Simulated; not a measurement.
Crystals of one structure type (zinc blende) and one family of elements, relaxed and computed with plane-wave PAW PBEsol.

| crystal | gap (eV) | ε∞ |
|---|---|---|
| InP | 0.57 | 11.6 |
| BAs | 1.08 | 9.87 |
| AlSb | 1.14 | 11.8 |
| AlAs | 1.34 | ? |
| AlP | 1.45 | 8.30 |
| AlN | 3.19 | 4.65 |
| BN | 4.30 | 4.63 |

### Question
Fit a straight line to ln ε∞ against ln E_g and predict the withheld value.

### Answer
Least squares on the 6 shown rows: ln ε∞ = -0.54 × ln E_g + (2.303), with a scatter of 13 %. For AlAs this gives 8.54. The run itself gave 9.52, within the scatter.

All cells were relaxed under the symmetry of their starts (and spin orders); stability against distortions was not tested throughout. Scalar-relativistic: spin–orbit coupling is off unless named, which matters more the heavier the elements.

Potentials: the later of the program's two PAW sets.
